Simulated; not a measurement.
**AcSb (CsCl-type structure)**

The computed numbers are results of r²SCAN, scalar-relativistic (no spin polarisation) in a plane-wave PAW code at 600 eV, Γ-centred 8×8×8 mesh, 0.05 eV Gaussian smearing. The datasets are the program's generated set soft_2.

```xyz
2
Lattice="4.1032 0.0000 0.0000 0.0000 4.1032 0.0000 0.0000 0.0000 4.1032" Properties=species:S:1:pos:R:3 pbc="T T T"
Ac    0.0000    0.0000    0.0000
Sb    2.0516    2.0516    2.0516
```

The start was a prototype's sites filled with these elements, not a measured cell.

The run above is the reference. The same cell was run again with other input settings; several of them aren't fit for production, so the rows show the settings' effect and aren't properties of the material.

```tsv
keys changed	outcome	ΔE (meV/atom)	P (GPa)	gap on the mesh (eV)	cell moment (μB)	largest force component (eV/Å)	SCF iterations	rough core-seconds	new warnings
none (reference)	converged	0.0	0.0	metal	–	0.000	–	–	–
hamiltonian.dispersion: "d3bj"; scf.mixing.algorithm: "msr1"; scf.mixing.beta: 0.9; scf.convergence.dr2_threshold: 0.0001	converged	–	-2.2	metal	–	0.000	7	20	dispersion damping borrowed; force scf threshold loose; stress scf threshold loose
scf.occupations.width: 0.05 → 0.2; scf.occupations.method: "gaussian" → "fermi_dirac"	converged	5.7	0.0	metal	–	0.000	8	18	–
scf.algorithm: "density_mixing"; hamiltonian.hubbard: {"sites": [{"species": "Ac", "l": "f", "u_eff": 8.0}], "double_counting": "amf"}	converged	–	-0.1	metal	–	0.000	8	16	filled band counts differ across k points
```

ΔE is the energy with the smearing extrapolated to zero. It is left out where the change alters the Hamiltonian or the spin treatment. The varied runs start from atomic densities (corrected by the program's trained start where that serves), with the default search for lower states unless a row changes it.

What happens with these changes: accuracy: "high"; hamiltonian.pseudopotentials: {"kind": "nc", "accuracy": "standard"}?

outcome converged, P (GPa) -0.3, gap on the mesh (eV) metal, largest force component (eV/Å) 0.000, SCF iterations 11, rough core-seconds 19, new warnings cutoff below recommended; pbe made norm conserving files.

What happens with these changes: kpoints.mp_grid.grid: [8, 8, 8] → [6, 6, 6]; hamiltonian.xc: "r2scan" → "pbe"; scf.mixing.algorithm: "msr1"; scf.mixing.beta: 0.2; scf.mixing.ndim: 2?

outcome converged, P (GPa) -0.2, gap on the mesh (eV) metal, largest force component (eV/Å) 0.000, SCF iterations 10, rough core-seconds 6.

Other pseudopotential files need their own cutoff; where it is too low, pressure and moments show the cutoff and not the files.

The pair part of a dispersion correction pulls inward (a three-body part mostly pushes out), and in metals and ionic crystals with large ions it often overbinds.

4 further runs (cut off, refused for memory, with changed atoms or starts, or in doubt) are left out.

Of the reference: Spin–orbit coupling, which matters for such heavy elements, is left out.

Hardware for the timed runs behind this: 2 threads of Arm Neoverse V1. The hosts were shared, and the program was a development build.
